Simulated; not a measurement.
## LaAs: stiffness from a series of strains

```yaml
crystal:
  lattice:
    - [0.00000, 3.06250, 3.06250]
    - [3.06250, 0.00000, 3.06250]
    - [3.06250, 3.06250, 0.00000]
  atoms:
    - { symbol: La, position: [0.00000, 0.00000, 0.00000] }
    - { symbol: As, position: [0.50000, 0.50000, 0.50000] }
```

Atoms are numbered in the order listed.

The cell is COD entry 9008656, as deposited and not checked against the literature; nothing was relaxed.

No spin–orbit coupling, which matters for the heavy atoms here.

Theory: DFT, PBEsol, all-electron LAPW, scalar-relativistic.

Sampling and basis: a Γ-centred 12×12×12 k mesh, Fermi–Dirac smearing of 0.05 eV, basis error target 1 meV/atom, no spin polarisation.

The strain is applied along the Cartesian axes of the cell as listed (the other components stay zero). Fractional coordinates are held (clamped ions).

σ is the change of stress from the unstrained cell, whose pressure is -0.49 GPa (positive in compression); in σ tension is positive, so slopes are stress–strain coefficients at that pressure. In a metal the k mesh adds noise.

Only quantities that a quadratic follows smoothly over the whole series are listed; rougher ones are left out.

```
    εzz  σzz (GPa)  σxx (GPa)
-0.0200      -3.68      -0.45
-0.0100      -1.73      -0.22
 0.0000       0.00       0.00
 0.0200       2.89       0.43
```

Task: Fit the series and read off the stiffness at zero strain.

Result: Least-squares fits y = p0 + p1 x + p2 x² to the rows give σzz (GPa): p1 = 164, p2 = -1000; σxx (GPa): p1 = 22, p2 = -27. So C11 = 164 GPa and C12 = 22 GPa, which gives B = (C11 + 2 C12)/3 = 69 GPa.

Task: One run, at εzz = 0.0100, is withheld. Predict its row.

Result: The fits give 1.55, 0.22; the run gave 1.53, 0.22.

Timing: 5 timed runs behind this (inputs of 2 atoms) needed 28 to 48 s of wall time each (median 41 s), on one thread of Arm Neoverse V2. Launch command: `dft run input.yaml --threads 1 --pin off --max-ram 3072MiB --backend cpu --events-out ev --progress --plain --runs-dir out`. The hosts were shared with other jobs. The program was a development build.
